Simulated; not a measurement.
According to plane-wave PAW PBEsol, ZnRh in the CsCl type structure (Pm-3m) relaxes to a = 2.973 Å. Against the elements it lies at -0.37 eV/atom, with no fitted shifts.

Electronic character: metallic (no gap). Gap from PBEsol with spin–orbit coupling: none (metallic).

An equation-of-state fit gives a bulk modulus of 2000 kbar. The relaxed-ion elastic constants in GPa are C11 = 262, C12 = 169, C44 = 120. The elastic constants imply a Debye temperature near 393 K. The highest mode at Γ lies at 234 cm⁻¹.

The workflow started from a Materials Project entry (that database holds measured and hypothetical structures alike); the Crystallography Open Database copy checked does not list it. With Zn and Rh taken as one species the cell has the higher symmetry Im-3m, so it may be an ordered model of a mixed-site phase. Its standing as an ambient phase is unchecked. Symmetry was held in the PBEsol relaxation; of distortions, only those at the zone centre were tested. No spin polarisation was allowed. As this level gives no gap, shear constants depend on the k-mesh and smearing (Fermi–Dirac, 0.1 eV here). As this level gives no gap, phonon frequencies hold no LO–TO term and depend on the k-mesh and smearing (Fermi–Dirac, 0.1 eV here). The references are the lowest solids computed at this level, not always the standard phases. Spin–orbit coupling is left out wherever it is not named.

Potentials: the later of the program's two PAW sets.
